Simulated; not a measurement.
**Question.** Free-standing sheets of As, puckered layer and C2H, diamond (111) sheet of 2 bilayers layer are relaxed with DFT-r²SCAN+D4 with PAW potentials, and their levels computed with HSE06. Aligned at the vacuum level, what band offsets and what type of junction result?

**Answer.** As: VBM -5.10, CBM -3.64 eV; C2H: VBM -4.64, CBM -0.81 eV. Valence offset 0.46 eV (C2H higher), conduction offset 2.83 eV (As lower): type II (staggered).

Natural alignment of Kohn–Sham levels: no interface dipole, strain or quasiparticle shift.

All cells were relaxed under the symmetry of their starts (and spin orders); stability against distortions was not tested throughout. Spin–orbit coupling is left out wherever it is not named. Constructed layers (a layer type filled with these elements): C2H, diamond (111) sheet of 2 bilayers layer.

Potentials: the later of the program's two PAW sets.

Edges and masses are those of Kohn–Sham bands, whose gap is no quasiparticle gap.
